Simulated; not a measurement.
BAs with Sn replacing B: gradients before and after relaxing the atoms

Start: a supercell of BAs (zinc blende type, F-43m) built from an entry of the Crystallography Open Database (COD), with all atoms left at the host's positions.

Space group F-43m (No. 216); a = 14.3310 Å.

| site | Wyckoff | site symmetry | x | y | z |
| --- | --- | --- | --- | --- | --- |
| Sn | 4a | -43m | 0.0000 | 0.0000 | 0.0000 |
| B2 | 48h | ..m | 0.1667 | 0.0000 | 0.1667 |
| B5 | 16e | .3m | 0.3333 | 0.8333 | 0.1667 |
| B9 | 16e | .3m | 0.6667 | 0.6667 | 0.3333 |
| B15 | 24f | 2.mm | 0.5000 | 0.6667 | 0.5000 |
| As28 | 16e | .3m | 0.0833 | 0.9167 | 0.0833 |
| As29 | 24g | 2.mm | 0.2500 | 0.9167 | 0.2500 |
| As33 | 48h | ..m | 0.5833 | 0.7500 | 0.4167 |
| As41 | 16e | .3m | 0.4167 | 0.5833 | 0.4167 |
| As54 | 4c | -43m | 0.7500 | 0.2500 | 0.7500 |

One atom of each set is listed; the run and its k-mesh use a cell of 54 atoms with edges of 10.13, 10.13, 10.13 Å.

Computed with an electronic-structure code: DFT, PBE, plane waves and PAW, scalar-relativistic, 420 eV cutoff, Γ-centred 2×2×2 k-points, Fermi–Dirac smearing 0.01 eV, cell charge +1.

The largest force at the start is 13 eV/Å. Relaxing the ions at fixed cell moves them by 0.338 Å at most (atom 28, As) and 0.096 Å rms.

```tsv
site	moved (Å)	first shell before	first shell after	V_zz before (10²¹ V/m²)	η before
Sn	0.000	4 As at 2.07 Å	4 As at 2.41 Å	0.00	–
B2	0.056	4 As at 2.07 Å	4 As at 2.03–2.07 Å	0.28	0.02
B5	0.007	4 As at 2.07 Å	4 As at 2.06–2.08 Å	-0.041	0.00
B9	0.002	4 As at 2.07 Å	4 As at 2.07 Å	-0.064	0.00
B15	0.005	4 As at 2.07 Å	4 As at 2.06 Å	-0.041	0.93
As28	0.338	1 Sn at 2.07 Å, 3 B at 2.07 Å	3 B at 2.03 Å, 1 Sn at 2.41 Å	-5.12	0.00
As29	0.009	4 B at 2.07 Å	4 B at 2.03–2.08 Å	0.95	0.86
As33	0.009	4 B at 2.07 Å	4 B at 2.06–2.07 Å	-0.90	0.44
As41	0.003	4 B at 2.07 Å	4 B at 2.06 Å	-0.084	0.00
```

(1) How do the gradients change?

Answers

(1) 

| site | V_zz after | η after | change of V_zz |
| --- | --- | --- | --- |
| Sn | 0.00 | – | 0.00 |
| B2 | -0.26 | 0.92 | – |
| B5 | -0.082 | 0.00 | -0.04 |
| B9 | -0.044 | 0.00 | +0.02 |
| B15 | -0.040 | 0.37 | 0.00 |
| As28 | 3.55 | 0.00 | +8.67 |
| As29 | -2.19 | 0.93 | -3.14 |
| As33 | -1.22 | 0.80 | -0.32 |
| As41 | 0.066 | 0.00 | +0.15 |

The largest change of V_zz along a kept axis is on As28, from -5.12 to 3.55. In per cent, |V_zz| changes by +35 on As (all sites that start above 0.5, bar those whose gradient vanishes or changes sign or whose main axis turns by over 40°). Where |V_zz| stays above 0.1 and the axes keep their order, η moves most on As33, from 0.44 to 0.80. V_zz changes sign on As28 (same axis), As29 (same axis), As41 (same axis). On B2 the largest principal value lies along another axis in the second run, so the two V_zz can't be compared directly. Other sites without a gradient aren't listed.

The defect repeats with the cell of 54 atoms, so it feels its images: sites between two images don't show the values beside a lone defect, and zeros or small values of η there can come from the images' arrangement. A uniform background compensates the cell's charge. Without spin–orbit coupling (the program notes it for Sn) the gradients can shift by some per cent, and by up to a factor of two, as the program warns.
Before: The cell keeps the host's lattice, where the PBE pressure is 12 GPa (in a charged cell this depends on the convention for the mean potential). The neighbours have not yet relaxed around the defect (largest force 13 eV/Å), so the values at and beside it are those of a strained start, not of the defect in a real crystal.
After: The relaxation keeps the site symmetry -43m of the start, so the impurity can't leave its site; a start off the site could end lower. The cell keeps the host's lattice, where the PBE pressure is 8 GPa (in a charged cell this depends on the convention for the mean potential).

Time and hardware: of two timed runs behind this (inputs of 54 atoms), the shorter needed 51 s of wall time and the longer 2.1 min, on one thread of Intel Xeon 6975P-C (Granite Rapids). Launch command: `dft run input.yaml --threads 1 --pin off --max-ram 3072MiB --backend cpu --events-out ev --progress --plain --runs-dir out`. The machines were shared, and the program was a development build.
